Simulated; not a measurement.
# How the vibrations of SnAs change with volume

The calculation used DFT PBEsol, scalar-relativistic, plane waves, PAW. Cutoff 420 eV, 12×12×12 k-points (Γ-centred), Fermi-Dirac smearing of 0.15 eV. No spin polarisation. Phonons by linear response, acoustic sum rule imposed.

Relaxed structure:
```cif
data_structure
_symmetry_space_group_name_H-M 'Fm-3m'
_symmetry_Int_Tables_number 225
_cell_length_a 5.7153
_cell_length_b 5.7153
_cell_length_c 5.7153
_cell_angle_alpha 90.000
_cell_angle_beta 90.000
_cell_angle_gamma 90.000
_cell_volume 186.69
loop_
_atom_site_label
_atom_site_type_symbol
_atom_site_symmetry_multiplicity
_atom_site_Wyckoff_symbol
_atom_site_fract_x
_atom_site_fract_y
_atom_site_fract_z
_atom_site_occupancy
Sn1 Sn 4 a 0.00000 0.00000 0.00000 1
As1 As 4 b 0.50000 0.00000 0.00000 1
```

In a metal, frequencies depend on the k mesh and the smearing, soft modes most.


(1) Give the optical frequencies at Γ (cm⁻¹) at the three volumes and the mode Grüneisen parameters.

(2) What pressures hold the two strained cells, and what bulk modulus follows?

Results:

(1)
```json
{"0.98 V": "103", "V": "94", "1.02 V": "84", "γ": "5.05", "degeneracy": "3"}
```

(2) 1.53 GPa at 0.98 V and -1.37 GPa at 1.02 V, so B = −dP/d ln V ≈ 72 GPa.

Wall times, where recorded: PBEsol single point (2 runs, 2 atoms), 3 to 3.1 s each; PBEsol cell relaxation (2 atoms), 14 s; PBEsol phonon run (3 runs), 37 to 46 s each. They ran on one thread of Arm Neoverse V1 or Arm Neoverse V2. Each time covers all that its run computed. The hosts were shared, so the times are rough. The program was a development build.
